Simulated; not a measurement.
**Epitaxial strain in Hf₂CuSb₃: moduli and critical thickness**

Computed with DFT PBEsol, scalar-relativistic, plane waves, PAW. (420 eV cutoff, 10×10×4 k-mesh, Gaussian smearing of 0.10 eV, no spin polarisation)

Reference structure (relaxed):

```xyz
6
Lattice="3.8609 0.0000 0.0000 0.0000 3.8609 0.0000 0.0000 0.0000 8.4737" Properties=species:S:1:pos:R:3 pbc="T T T"
Hf    0.0000    1.9304    6.2575
Hf    1.9304    0.0000    2.2162
Cu    0.0000    0.0000    0.0000
Sb    1.9304    1.9304    0.0000
Sb    0.0000    1.9304    3.2061
Sb    1.9304    0.0000    5.2676
```

The a-b plane is strained alike in both directions, as on a substrate, while c and the atoms relax within the symmetry that the strain leaves. Stress is positive in compression; energies are free energies at the smearing used, per atom. In a metal the modulus and the response of c depend on the k mesh and the smearing, and in simple metals such as Al they can be off by tens of per cent.

Spin–orbit coupling is left out, which can shift energies with elements as heavy as these.

| strain (%) | c (Å) | σ in plane (GPa) | ΔE (meV/atom) |
| --- | --- | --- | --- |
| -2.0 | 8.6213 | 3.61 | 9.21 |
| -1.0 | 8.5468 | 1.73 | 2.24 |
| +0.0 | 8.4737 | 0.00 | 0.00 |
| +1.0 | 8.4051 | -1.68 | 2.24 |

Get the biaxial modulus twice, from the stresses and from the energies of the innermost pair.

From stress: M = −Δσ/Δε = (1.73 − (-1.68)) / 0.020 = 170 GPa. Two in-plane directions each store σε/2, so the energy density is Mε²: M = (mean ΔE)/(V ε²) = 2.24 meV / (21.052 Å³ × 0.010²) × 0.16022 GPa Å³/meV = 170 GPa. The two agree.

How does c respond, and up to what thickness can a film with 1 % or 2 % misfit stay coherent on a thick substrate?

c answers with ε_c = −0.84 ε. In an isotropic solid that ratio is 2ν/(1 − ν), so ν = r/(2 + r) = 0.29. A film of thickness h stores Mε²h per area, 17.0 mJ/m² per nm at 1 %. The Matthews–Blakeslee balance for pure edge misfit dislocations, h = b/(8πf(1 + ν)) × (ln(h/b) + 1), with b taken as the in-plane vector a = 3.86 Å, solved by iteration, gives 3.9 nm at f = 1 % and 1.3 nm at 2 %. This is an isotropic estimate in which the moduli cancel; the real Burgers vector, glide system, anisotropy and slow kinetics can shift it by a factor of a few, mostly upward.

Wall time of the runs with 6 atoms in the input, where recorded: PBEsol single point, 62 s on one thread of Arm Neoverse V1; PBEsol cell relaxation (3 runs), 5.5 to 6.1 min each on one thread of Arm Neoverse V2. Launch command: `dft run input.yaml --threads 1 --pin off --max-ram 2560MiB --backend cpu --events-out ev --progress --plain --runs-dir out`. Each time covers all that its run computed. The hosts were shared with other jobs. The program was a development build.
